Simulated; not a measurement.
An input:

Input:
```yaml
crystal:
  lattice:
    - [0.0, 2.7223030367, 2.7223030367]
    - [2.7223030367, 0.0, 2.7223030367]
    - [2.7223030367, 2.7223030367, 0.0]
  atoms:
    - { symbol: Si, position: [0.25, 0.25, 0.25] }
    - { symbol: Si, position: [0.75, 0.75, 0.75] }
    - { symbol: Ni, position: [0.0, 0.0, 0.0] }
kpoints:
  mp_grid: { grid: [13, 13, 13] }
  band_path:
    path:
      - [[0.0, 0.0, 0.0], [0.5, 0.0, 0.5], [0.625, 0.25, 0.625]]  # Γ-X-U
      - [[0.375, 0.375, 0.75], [0.0, 0.0, 0.0], [0.5, 0.5, 0.5], [0.5, 0.25, 0.75], [0.5, 0.0, 0.5]]  # K-Γ-L-W-X
    npoints: 18
basis: { xc_grid: 2 }
hamiltonian:
  xc: pbe
  pseudopotentials: { paw: { folder: ./paw }, kind: paw }
scf:
  n_extra_bands: 8
  convergence: { dr2_threshold: 0.0000000001 }
  occupations: { method: gaussian, width: 0.05 }
checkpoint: { write: metal.run }
output:
  forces: true
  stress: true
  eigenvalues: true
  cutoff_correction: 700 eV
  dos:
    e_range: [-15.0, 12.0]
    de: 0.05
    nscf_kmesh: { grid: [20, 20, 20] }
    projected: { site_lists: { cell: [Ni, Si] } }
```

How many symmetry operations and irreducible k-points will the run report?

48 operations, 84 of 2197 k-points.

With a cutoff of 420 eV, how many plane waves at Γ?

749.

It took about 8 core-seconds (a rough figure) on shared server cores.

Space group Fm-3m (fluorite or antifluorite type). The cell was relaxed with PBE under the symmetry of its start. No spin polarisation was allowed.

Potentials: the earlier of the program's two PAW sets.

The program is a plane-wave DFT code.
